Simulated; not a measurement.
Phonons of a relaxed structure of GeSe by density-functional perturbation theory (low response-accuracy setting, no LO–TO term) at Γ and zone-boundary points with q components 0 or ½ of the primitive reciprocal vectors. Level of theory: PBE (plane waves to 420 eV, PAW, scalar-relativistic). Γ-centred k-mesh 4×8×6, Fermi–Dirac smearing 0.05 eV. The values are rounded to 5 cm⁻¹; in metals and narrow-gap cells they move by 10 % and more with mesh and smearing.

```xyz
8
Lattice="11.2090 0.0000 0.0000 0.0000 3.8794 0.0000 0.0000 0.0000 4.5373" Properties=species:S:1:pos:R:3 pbc="T T T"
Ge     1.4249     0.9698     0.5496
Ge     4.1796     2.9095     2.8182
Ge     9.7841     2.9095     3.9877
Ge     7.0294     0.9698     1.7190
Se     9.5563     0.9698     2.2639
Se     7.2572     2.9095     4.5326
Se     1.6527     2.9095     2.2733
Se     3.9518     0.9698     0.0047
```

Space group Pnma (No. 62), AFLOW prototype AB_oP8_62_c_c (B29, as in SnS).

```csv
q,wavenumbers (cm⁻¹; i marks imaginary)
Γ,"0 (×3), 25, 30, 45, 70 (×2), 75 (×2), 80, 95, 145, 150, 155 (×2), 170 (×2), 180, 185 (×2), 195, 200, 220"
"X (½, 0, 0)","15 (×2), 20 (×2), 30 (×2), 75 (×4), 90 (×2), 145 (×2), 155 (×2), 170 (×2), 185 (×2), 190 (×2), 220 (×2)"
"Y (0, ½, 0)","55 (×2), 60 (×2), 90 (×4), 95 (×4), 165 (×4), 185 (×4), 190 (×2), 195 (×2)"
"S (½, ½, 0)","60 (×4), 90 (×4), 95 (×4), 165 (×4), 185 (×4), 195 (×4)"
```

No instability shows at these points (nothing beyond 15i cm⁻¹, the threshold used here). Other wavevectors were not sampled, so this does not prove stability.

No spin polarisation in the result.
